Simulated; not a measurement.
AlW and its competing phases

Method: DFT PBE, scalar-relativistic, plane waves, PAW. Settings: cutoff 420 eV, Γ-centred meshes spaced at most about 0.3 Å⁻¹, and about 0.25 Å⁻¹ or finer for metals (2π included), Gaussian smearing. No spin polarisation.

The zero of energy is the elements' standard structures at the same level; no fitted shifts are applied.

These are static total energies at zero pressure. These runs have no spin–orbit coupling, which can matter for W.

The competitors are the elements and 4 reference phases of this chemical system (from databases or known types: Al12W, Al2W, Al4W, Al5W), relaxed at the same level; other known phases may be missing.

The candidate was reached from: close-packed layers stacked ABAB.

Space group P-3m1 (No. 164). a = 2.853 Å, b = 2.853 Å, c = 9.039 Å, α = 90.00°, β = 90.00°, γ = 120.00°
```csv
atom,site,symmetry,x,y,z
Al,2d,3m.,0.3333,0.6667,0.3731
W,2d,3m.,0.3333,0.6667,0.8722
```

The lowest competing mixture at this composition:

| phase | space group | source | share of atoms | ΔE_f (eV/atom) |
| --- | --- | --- | --- | --- |
| W | - | element | 0.4000 | 0.000 |
| Al5W | P6_322 (No. 182) | Materials Project | 0.6000 | -0.154 |

**Question.** What are the hull's energy here, the candidate's formation energy and its margin?

**Answer.** The hull lies at -0.092 eV/atom, the weighted sum of the last column. The candidate has 0.165 eV/atom, which is 0.26 eV/atom above it. The candidate matches no cell in the subsets of the Crystallography Open Database and the Materials Project at hand. The margin is far too high for a likely synthesis.
